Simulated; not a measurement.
LaGa3Cu

Method: r²SCAN, scalar-relativistic; no spin polarisation; PAW, 500 eV, 10×10×10 k-mesh, Gaussian smearing of 0.05 eV; PAW files: the program's generated set soft_2.

```
La Ga Cu
1.0
    -2.13962    2.13962    5.20533
     2.13962   -2.13962    5.20533
     2.13962    2.13962   -5.20533
La Ga Cu
1 3 1
Direct
  0.14127 0.14127 0.00000
  0.89185 0.39185 0.50000
  0.39185 0.89185 0.50000
  0.73898 0.73898 0.00000
  0.50694 0.50694 0.00000
```

The chain of runs began from a measured cell (COD), expanded in volume.

The cell is relaxed to zero pressure at this level.

The cell has space group I4mm (read at 0.01 Å). In it the stress is -0.02, -0.02, -0.01, 0.00, 0.00, 0.00 GPa and the largest force component 0.003 eV/Å. Each change below starts from this cell, without further relaxation. Stress is in GPa, positive in compression, in the order xx, yy, zz, yz, xz, xy; energies are counted from the cell above and are free energies with the smearing's entropy, which match forces and stress in a metal.

Q: What happens when atom 3 (Ga) is moved by 0.08 Å along y?

A: The energy changes by 13.4 meV per cell, and the force on it along the shift is -0.338 eV/Å (−F/u = 4.22 eV/Å²). Stress: -0.04, 0.12, 0.08, -0.33, 0.00, 0.00.
| atom | Fx (eV/Å) | Fy | Fz |
| --- | --- | --- | --- |
| La1 | 0.000 | 0.070 | 0.011 |
| Ga2 | 0.000 | 0.084 | 0.002 |
| Ga3 | 0.000 | -0.338 | 0.019 |
| Ga4 | 0.000 | 0.202 | -0.026 |
| Cu5 | 0.000 | -0.018 | -0.005 |
In a harmonic crystal the energy would rise by −½F·u = ½ × 4.22 × 0.08² eV = 13.5 meV, which matches.

Q: What stress follows from an engineering strain of 3 % in zz, atoms carried along?

A: -1.75, -1.75, -3.80, 0.00, 0.00, 0.00 GPa; the energy changes by 36.1 meV per cell.
```tsv
atom	Fx (eV/Å)	Fy	Fz
La1	0.000	0.000	-0.026
Ga2	0.000	0.000	-0.022
Ga3	0.000	0.000	-0.022
Ga4	0.000	0.000	-0.059
Cu5	0.000	0.000	0.129
```
The change of the stress over the strain gives a clamped-atom stiffness of about 126 GPa for this component, a secant value that lies under the elastic constant in tension and over it in compression, by several per cent for each per cent of strain.
In a harmonic crystal the energy would rise by V(½Cε² − σ₀ε), with σ₀ the stress of the unstrained cell, = 34.0 meV, close to the run's value; the rest has the sign of the anharmonic part, which a secant stiffness overstates.

Q: All atoms and the cell are disturbed at random:
```
CELL_PARAMETERS angstrom
-2.14477 2.13471 5.19347
2.21274 -2.16975 5.23581
2.14361 2.16860 -5.20787
ATOMIC_POSITIONS crystal
La 0.14004 0.14359 0.00168
Ga 0.89690 0.39401 0.50963
Ga 0.38556 0.89669 0.49940
Ga 0.73824 0.74151 0.99298
Cu 0.51017 0.49510 0.99631
```
Give the energy change, the stress and the forces.

A: 47.4 meV per cell; stress -2.54, -1.41, -1.83, 0.63, -0.46, 0.02 GPa.
```
atom  Fx (eV/Å)      Fy      Fz
 La1     -0.050  -0.021  -0.031
 Ga2     -0.076  -0.097   0.129
 Ga3     -0.215   0.087   0.125
 Ga4      0.075   0.016  -0.448
 Cu5      0.265   0.015   0.225
```

Scalar-relativistic only: spin–orbit splittings of the heavy atoms' levels are missing.

Time and hardware: 4 timed runs behind this (r2SCAN single point; inputs of 5 atoms) took 24 s to 2 min of wall time each, on 4 threads of Arm Neoverse V2. Launch command: `dft run input.yaml --threads 4 --pin off --max-ram 7168MiB --backend cpu --events-out ev --progress --plain --runs-dir out`. The hosts were shared with other jobs. The program was a development build.
